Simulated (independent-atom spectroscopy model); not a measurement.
Photoelectron survey of LaFe₂P₂

Material: LaFe₂P₂, density 6.573 g/cm³ (from a DFT-relaxed cell). Peak areas are calculated for a homogeneous solid (computed cross sections, dipole angular factors, TPP-2M paths, tabulated binding energies of the elements, no chemical shifts). The TPP-2M gap parameter is set to 0, which shortens the paths if the solid is an insulator. The tabulated P 2p energy lies about 5 eV above that of elemental phosphorus, near the values of phosphates. At this photon energy non-dipole terms are ignored and TPP-2M is extrapolated. Listed are full shells bound by more than 14 eV, with kinetic energy above 150 eV and area above 1 % of the strongest (a doublet is listed only if both partners pass the cuts on binding and kinetic energy, and then whole if its stronger partner passes 1 %); Auger lines and the 2s levels of N, O and F are left out, and shallow levels are bands in real solids.

Conditions: photon energy 2984.3 eV, 60° between source and analyser.

Peaks as binding energy (eV) (assignment, relative intensity): 16.2 (P 3s, 1.4), 16.8 (La 5p3/2, 3.8), 19.3 (La 5p1/2, 2.0), 34.3 (La 5s, 2.2), 52.7 (Fe 3p, 15.7), 91.3 (Fe 3s, 11.8), 102.5 (La 4d5/2, 18.5), 105.3 (La 4d3/2, 13.1), 135.3 (P 2p3/2, 4.7), 136.2 (P 2p1/2, 2.4), 189.3 (P 2s, 14.8), 196.0 (La 4p3/2, 23.5), 205.8 (La 4p1/2, 12.3), 274.7 (La 4s, 10.9), 706.8 (Fe 2p3/2, 72.8), 719.9 (Fe 2p1/2, 38.1), 836.0 (La 3d5/2, 90.4), 844.6 (Fe 2s, 62.9), 853.0 (La 3d3/2, 63.7), 1128.0 (La 3p3/2, 80.6), 1209.0 (La 3p1/2, 39.9), 1362.0 (La 3s, 28.6), 2145.5 (P 1s, 100.0).
